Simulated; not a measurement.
**A decomposition energy, worked out: Mo2W**

The calculation used an electronic-structure code, DFT PBE, scalar-relativistic, plane waves, PAW. All cells share a 420 eV cutoff and Γ-centred k meshes spaced at most about 0.3 Å⁻¹ (about 0.25 or finer for metals, 2π included). No spin polarisation.

Formation energies are uncorrected and refer to the elements' standard structures at the same level.

All energies are static (0 K, no zero-point motion). Spin–orbit coupling, which can matter for W, is left out.

A trial structure of Mo2W (reached from: Mo and W ordered on fcc sites; relaxed: space group P-3m1 (No. 164), a = 3.003 Å, c = 6.277 Å) has a formation energy of 0.385 eV/atom. At its composition the lowest mixture among the elements and 1 reference phase computed alike (others may be missing) consists of these:

| phase | source | ΔE_f (eV/atom) |
| --- | --- | --- |
| Mo (solid) | element | 0.000 |
| MoW (Cmmm) | Materials Project | -0.002 |

Problem. Write the balanced decomposition and find its energy per atom, per formula unit and per mole of formula units.

Solution. Balancing Mo and W gives Mo2W → Mo + MoW. The left side holds 3 atoms, and the products take 1/3 (Mo) and 2/3 (MoW) of them. The mixture therefore lies at 1/3 × (0.000) + 2/3 × (-0.002) = -0.001 eV/atom. The reaction energy is -0.001 − (0.385) = -0.386 eV/atom. Times 3 atoms that is -1.158 eV per Mo2W, and times 96.485 it is -112 kJ per mole of Mo2W. Decomposition is downhill, so the trial structure is unstable against this mixture.
